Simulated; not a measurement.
CsBr:
```xyz
2
Lattice="4.3237 0.0000 0.0000 0.0000 4.3237 0.0000 0.0000 0.0000 4.3237" Properties=species:S:1:pos:R:3 pbc="T T T"
Cs     0.0000     0.0000     0.0000
Br     2.1619     2.1619     2.1619
```

Relaxed with r²SCAN.

Problem. Give charges and volumes of the independent atoms from Bader basins, DFT-r²SCAN with PAW potentials.

Solution. 

| atom | Bader charge (e) | Bader volume (Å³) |
|---|---|---|
| Cs1 | +0.84 | 38.0 |
| Br2 | -0.84 | 42.9 |

Space group Pm-3m (CsCl type). The r²SCAN relaxation kept the symmetry of its start. Spin–orbit coupling is left out wherever it is not named.

Potentials: the later of the program's two PAW sets.
